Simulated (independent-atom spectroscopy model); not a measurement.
Angle-resolved photoemission from 1.7 nm TiN on GaAs

Calculated: angle-resolved photoelectron peak ratio of a uniform film on a substrate, with effective attenuation lengths from TPP-2M inelastic mean free paths (nominal band gaps) corrected for elastic scattering by the single-scattering albedo, Dirac-Hartree-Slater cross sections, magic-angle geometry in the dipole approximation. Angles are from the surface normal. Film TiN (4.67 g/cm³) on GaAs (5.32 g/cm³), photon energy 1486.7 eV, peaks Ti 2p3/2 (film) and Ga 2p3/2 (substrate).

Attenuation lengths: 1.72 nm for the film peak in the film, 0.736 nm for the substrate peak in the film and 0.826 nm in the substrate.

The ratio is R = R∞·[1 − exp(−d/(L_f cos θ))]/exp(−d/(L_s cos θ)), with L_f and L_s the first two lengths and R∞ = 1.022 the ratio of the bulk signals, which holds the third.

```tsv
emission angle (°)	film/substrate ratio
0	6.47
10	6.76
20	7.78
30	10.0
40	15.1
45	20.2
50	29.2
55	47.2
```
